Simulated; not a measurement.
Input:

MgO:
```cif
data_MgO
_chemical_formula_sum 'Mg1 O1'
_space_group_name_H-M_alt 'P 1'
_space_group_IT_number 1
_cell_length_a 2.97134
_cell_length_b 2.97134
_cell_length_c 2.97134
_cell_angle_alpha 60.000
_cell_angle_beta 60.000
_cell_angle_gamma 60.000
loop_
_space_group_symop_operation_xyz
  'x, y, z'
loop_
_atom_site_label
_atom_site_type_symbol
_atom_site_fract_x
_atom_site_fract_y
_atom_site_fract_z
_atom_site_occupancy
Mg1 Mg 0.00000 0.00000 0.00000 1
O1 O 0.50000 0.50000 0.50000 1
```

This is the HSE06-relaxed structure.

Question: All from DFT-HSE06 with PAW potentials, unless another level is named. Estimate the band gap.

Answer: 6.56 eV (direct).

Question: And the valence-band maximum?

Answer: at Γ.

Space group Fm-3m (rock salt). The HSE06 relaxation kept the symmetry of its start. The hybrid was solved on an 8×8×8 mesh and along the band path; its band edges are the extreme levels among these.

Potentials: the earlier of the program's two PAW sets. The files were generated under PBE; for other functionals the program regenerates the frozen cores, and for LDA and PBEsol the local potential too.
